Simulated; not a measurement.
## BP: computed property card

BP:
```yaml
crystal:
  lattice:
    - [0.00000, 2.15912, 2.15912]
    - [2.15912, 0.00000, 2.15912]
    - [2.15912, 2.15912, 0.00000]
  atoms:
    - { symbol: P, position: [0.00000, 0.00000, 0.00000] }
    - { symbol: B, position: [0.50000, 0.50000, 0.50000] }
```

Space group Fm-3m (No. 225), rock salt; conventional cell a = b = c = 4.318 Å, α = β = γ = 90.00°.

Method: r²SCAN (plane waves, PAW). The cell and atoms are relaxed at this level. Other levels are named where they apply.

### Cell and energy

- Volume per atom = 10.07 Å³
- Density = 3.45 g/cm³
- Formation energy from the elements (no fitted shifts) = 0.72 eV/atom

### Electronic structure

* **Electronic character**: metallic (no gap)
* **Density of states at the Fermi level**: 0.34 states/eV per atom (mean over ±0.08 eV)

### Mechanics

- Bulk modulus (Birch–Murnaghan fit): 162 GPa
- Pressure derivative B′: 4.1
- Elastic constants (relaxed ions, GPa): C11 = 219, C12 = 132, C44 = 77.1
- Mechanical stability: stable (all eigenvalues of C positive)
- Hill bulk and shear moduli: 161 and 61.2 GPa
- Young's modulus: 163 GPa
- Poisson's ratio: 0.33
- Debye temperature from the elastic constants: 652 K

### Charges

Bader charges: P -0.03, B +0.03 e

The start of the workflow was typed in or built on a structure type; neither database checked (COD, Materials Project) lists it. It is not the phase usual at ambient conditions (space group No. 216). The cell was relaxed with r²SCAN under the symmetry of its start; its stability against distortions is not shown here. Its formation energy is positive at this level, so this hypothetical rock-salt phase is unstable against separation into the elements. As this level gives no gap, shear constants depend on the k-mesh and smearing (Fermi–Dirac, 0.1 eV here). The references are the lowest solids computed at this level, not always the standard phases.

Potentials: the earlier of the program's two PAW sets. The files were generated under PBE; for other functionals the program regenerates the frozen cores, and for LDA and PBEsol the local potential too.
